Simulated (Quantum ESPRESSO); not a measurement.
## Band energies of InGaP2

```
InGaP2
1.0
    2.00134     1.15548     6.55645
   -2.00134     1.15548     6.55645
    0.00000    -2.31095     6.55645
P Ga In
2 1 1
Direct
  0.88062   0.88062   0.88062
  0.37005   0.37005   0.37005
  0.00001   0.00001   0.00001
  0.49934   0.49934   0.49934
```

PBE (pw.x of Quantum ESPRESSO, ONCV potentials, without SOC); path ΓLB1,BZΓX,QFP1Z,LP; energies in eV from the valence-band maximum.

| k (1/Å) | point | band 14 | band 15 | band 16 | band 17 | band 18 | band 19 | band 20 | band 21 |
|---|---|---|---|---|---|---|---|---|---|
| 0.00 | Γ | -1.24 | -1.24 | -0.21 | 0.00 | 0.00 | 0.73 | 1.73 | 3.79 |
| 0.35 |  | -3.05 | -2.16 | -1.63 | -0.72 | -0.65 | 2.17 | 2.89 | 3.49 |
| 0.69 |  | -4.67 | -3.74 | -2.14 | -2.10 | -1.47 | 2.06 | 2.96 | 3.95 |
| 0.92 | L | -5.45 | -3.15 | -3.01 | -2.25 | -1.66 | 1.97 | 2.87 | 4.41 |
| 1.04 |  | -5.45 | -3.22 | -3.06 | -2.34 | -1.80 | 2.29 | 3.18 | 4.37 |
| 1.39 |  | -5.60 | -3.79 | -3.53 | -2.28 | -2.04 | 3.01 | 3.11 | 4.88 |
| 1.51 | B1 | -5.69 | -3.70 | -3.39 | -2.18 | -1.95 | 2.58 | 2.70 | 4.77 |
| 1.51 | B | -5.69 | -3.70 | -3.39 | -2.18 | -1.95 | 2.58 | 2.70 | 4.77 |
| 1.62 |  | -5.63 | -3.48 | -3.12 | -2.12 | -1.88 | 2.30 | 2.53 | 4.47 |
| 1.94 |  | -4.54 | -2.59 | -2.51 | -1.73 | -1.55 | 2.52 | 3.05 | 3.45 |
| 2.27 |  | -3.67 | -1.87 | -1.51 | -0.90 | -0.55 | 2.08 | 3.18 | 3.71 |
| 2.49 | Z | -3.64 | -1.03 | -1.03 | -0.39 | -0.39 | 1.22 | 2.46 | 4.27 |
| 2.61 |  | -2.78 | -1.07 | -1.07 | -0.32 | -0.32 | 1.20 | 2.44 | 4.20 |
| 2.97 | Γ | -1.24 | -1.24 | -0.21 | 0.00 | 0.00 | 0.73 | 1.73 | 3.79 |
| 3.26 |  | -2.71 | -1.83 | -1.64 | -0.75 | -0.23 | 2.03 | 2.80 | 3.78 |
| 3.56 |  | -4.14 | -3.47 | -2.70 | -2.20 | -0.71 | 2.85 | 3.78 | 4.26 |
| 3.85 |  | -5.38 | -3.63 | -3.36 | -2.99 | -1.47 | 2.79 | 4.11 | 4.50 |
| 4.05 | X | -5.68 | -3.83 | -3.32 | -2.29 | -1.93 | 2.35 | 3.54 | 4.16 |
| 4.05 | Q | -5.68 | -3.83 | -3.32 | -2.29 | -1.93 | 2.35 | 3.54 | 4.16 |
| 4.42 |  | -5.95 | -2.85 | -2.56 | -1.41 | -1.23 | 1.63 | 1.77 | 2.30 |
| 4.54 | F | -5.98 | -2.63 | -2.60 | -1.16 | -1.05 | 1.28 | 1.65 | 2.01 |
| 4.54 | P1 | -5.80 | -2.69 | -2.55 | -1.78 | -1.18 | 1.55 | 2.04 | 2.36 |
| 4.62 |  | -5.56 | -2.52 | -2.50 | -1.98 | -1.14 | 1.53 | 2.10 | 2.47 |
| 4.88 |  | -4.41 | -2.54 | -2.09 | -2.04 | -0.85 | 1.86 | 2.80 | 3.06 |
| 5.13 |  | -3.70 | -2.10 | -1.45 | -1.25 | -0.49 | 2.18 | 3.25 | 3.60 |
| 5.39 | Z | -3.64 | -1.03 | -1.03 | -0.39 | -0.39 | 1.22 | 2.46 | 4.27 |
| 5.39 | L | -5.45 | -3.15 | -3.01 | -2.25 | -1.66 | 1.97 | 2.87 | 4.41 |
| 5.71 | P | -5.80 | -2.69 | -2.55 | -1.78 | -1.18 | 1.55 | 2.04 | 2.36 |

The PBE gap is direct, 0.73 eV at Γ.

Spin-orbit splittings are left out.

Geometry relaxed with PBEsol.

The structure is a Materials Project entry; no match was found in the copy of COD used, and its stability was not checked.
